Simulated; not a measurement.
# CsI2 and its competing phases

Method: DFT PBE, scalar-relativistic, plane waves, PAW. Settings: cutoff 420 eV, Γ-centred meshes spaced at most about 0.3 Å⁻¹, and about 0.25 Å⁻¹ or finer for metals (2π included), Gaussian smearing. No spin polarisation.

Formation energies are uncorrected and refer to the elements' standard structures at the same level.

These are static total energies at zero pressure. These runs have no spin–orbit coupling, which can matter for I. In CsI2 I4/mmm an odd number of electrons in the primitive cell allows no gap without spin; a larger cell or a magnetic state could open one. A magnetic state wasn't ruled out in cells without spin, among them CsI2 I4/mmm. The reference form of I is held partly by dispersion forces, which this level lacks.

The competitors are the elements and 4 reference phases of this chemical system (from databases or known types: Cs3I, CsI, CsI3, CsI4), relaxed at the same level; other known phases may be missing.

The candidate was reached from: Ti2Pd type (I4/mmm).

```cif
data_structure
_symmetry_space_group_name_H-M 'I4/mmm'
_symmetry_Int_Tables_number 139
_cell_length_a 5.1980
_cell_length_b 5.1980
_cell_length_c 11.9085
_cell_angle_alpha 90.000
_cell_angle_beta 90.000
_cell_angle_gamma 90.000
_cell_volume 321.75
loop_
_atom_site_label
_atom_site_type_symbol
_atom_site_symmetry_multiplicity
_atom_site_Wyckoff_symbol
_atom_site_fract_x
_atom_site_fract_y
_atom_site_fract_z
_atom_site_occupancy
Cs1 Cs 2 a 0.00000 0.00000 0.00000 1
I1 I 4 e 0.00000 0.00000 0.36375 1
```

The lowest competing mixture at this composition:

```tsv
phase	space group	source	share of atoms	ΔE_f (eV/atom)
CsI	Fm-3m (No. 225)	Materials Project	0.3333	-1.572
CsI3	Pnma (No. 62)	COD	0.6667	-0.846
```

Problem. What are the hull's energy here, the candidate's formation energy and its margin?

Solution. The hull lies at -1.088 eV/atom, the weighted sum of the last column. The candidate has -0.877 eV/atom, which is 0.21 eV/atom above it. The candidate matches no cell in the subsets of the Crystallography Open Database and the Materials Project at hand. The margin is far too high for a likely synthesis.
